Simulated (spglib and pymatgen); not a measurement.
Space group Fm-3m (No. 225); a = 8.182 Å, b = 8.182 Å, c = 8.182 Å, α = 90.00°, β = 90.00°, γ = 90.00°

```
atom  site  symmetry       x       y       z
----  ----  --------  ------  ------  ------
K       8c      -43m  0.2500  0.2500  0.2500
Te      4a      m-3m  0.0000  0.0000  0.0000
```

Problem. What layers does a cut along (001) meet, and what is the surface unit cell?

Solution. Surface mesh 5.786 Å × 5.786 Å, angle 90.0°, area 33.48 Å². The stacking repeats (up to a lateral shift) every 4.091 Å. Layers (atoms within 0.1 Å grouped), per mesh:

```json
[
 {"layer": "1", "height (Å)": "0.00", "atoms": "Te", "gap to next (Å)": "2.05"},
 {"layer": "2", "height (Å)": "2.05", "atoms": "K2", "gap to next (Å)": "2.05"}
]
```

Structure: Materials Project mp-1747, relaxed with DFT. Worked out with spglib and pymatgen to 0.01 Å.
